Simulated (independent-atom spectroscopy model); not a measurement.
# Photoelectron survey of CsCoWO₃F₃

Material: CsCoWO₃F₃, density 5.368 g/cm³ (from a DFT-relaxed cell). Simulated without chemical shifts from Dirac-Slater cross sections, dipole angular factors and TPP-2M paths; analyser transmission is flat. The TPP-2M gap parameter is set to 0, which shortens the paths if the solid is an insulator. At this photon energy non-dipole terms are ignored and TPP-2M is extrapolated. Listed are full shells bound by more than 14 eV, with kinetic energy above 150 eV and area above 1 % of the strongest (a doublet is listed only if both partners pass the cuts on binding and kinetic energy, and then whole if its stronger partner passes 1 %); Auger lines and the 2s levels of N, O and F are left out, and shallow levels are bands in real solids.

Input settings:

```yaml
task: "xps"
elements: ["Cs", "Co", "W", "O", "F"]
counts: [1, 1, 1, 3, 3]
density: 5.368   # g/cm^3
photon_energy: 9251.7   # eV
source_analyser_angle: 90   # deg
valence_electrons: 55
tpp_gap_parameter: 0.0   # eV
```

Conditions: photon energy 9251.7 eV, 90° between source and analyser.

| binding energy (eV) | assignment | relative intensity |
| --- | --- | --- |
| 36.8 | W 5p3/2 | 3.1 |
| 45.3 | W 5p1/2 | 1.9 |
| 75.6 | W 5s | 2.3 |
| 77.5 | Cs 4d5/2 | 1.4 |
| 79.8 | Cs 4d3/2 | 1.0 |
| 101.0 | Co 3s | 2.3 |
| 161.3 | Cs 4p3/2 | 6.0 |
| 172.4 | Cs 4p1/2 | 3.5 |
| 232.3 | Cs 4s | 5.3 |
| 243.5 | W 4d5/2 | 10.2 |
| 255.9 | W 4d3/2 | 8.0 |
| 423.6 | W 4p3/2 | 20.7 |
| 490.4 | W 4p1/2 | 12.1 |
| 532.0 | O 1s | 5.9 |
| 594.1 | W 4s | 12.1 |
| 685.4 | F 1s | 9.7 |
| 726.6 | Cs 3d5/2 | 7.2 |
| 740.5 | Cs 3d3/2 | 5.4 |
| 778.1 | Co 2p3/2 | 5.1 |
| 793.2 | Co 2p1/2 | 2.8 |
| 925.1 | Co 2s | 15.0 |
| 1003.0 | Cs 3p3/2 | 27.5 |
| 1071.0 | Cs 3p1/2 | 15.8 |
| 1211.0 | Cs 3s | 21.1 |
| 1809.0 | W 3d5/2 | 44.5 |
| 1872.0 | W 3d3/2 | 34.3 |
| 2281.0 | W 3p3/2 | 76.3 |
| 2575.0 | W 3p1/2 | 42.1 |
| 2820.0 | W 3s | 36.1 |
| 5012.0 | Cs 2p3/2 | 100.0 |
| 5359.0 | Cs 2p1/2 | 54.5 |
| 5714.0 | Cs 2s | 49.6 |
| 7709.0 | Co 1s | 52.1 |

Question: How do the shares of the listed intensity compare with the atomic fractions?

Answer: W: 43.7 % of the intensity, 11.1 % of the atoms; Cs: 42.9 % of the intensity, 11.1 % of the atoms; Co: 11.1 % of the intensity, 11.1 % of the atoms; F: 1.4 % of the intensity, 33.3 % of the atoms; O: 0.9 % of the intensity, 33.3 % of the atoms. Subshell cross sections and mean free paths differ from peak to peak.
